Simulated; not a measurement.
## Relaxing a structure of ZrC

The start is a database structure of ZrC (Materials Project). Cell shape, volume and atoms are optimised at zero target pressure with PBEsol (plane waves to 420 eV, PAW, scalar-relativistic). The first steps use a coarse 8×8×8 k-mesh.

Initial structure:
```
ZrC
1.0
    0.00000     2.35643     2.35643
    2.35643     0.00000     2.35643
    2.35643     2.35643     0.00000
Zr C
1 1
Direct
  0.00000   0.00000   0.00000
  0.50000   0.50000   0.50000
```

**Question.** How large is the pressure on the unrelaxed cell, and of which sign?

**Answer.** -6 GPa (negative: the cell is under tension).

**Question.** Is the relaxed structure metallic? Give its gap.

**Answer.** Zero (metallic).

The space group stays Fm-3m (No. 225) (the run could not lower it); the end is rock salt type, with 2 atoms in the primitive cell. Final values are on a 17×17×17 k-mesh of the relaxed cell. No spin polarisation in the result.

The run could not lose the symmetry of its start; a randomly shaken copy of 2 atoms returns to this structure.

All atoms sit on sites fixed by symmetry, so only the cell could relax.
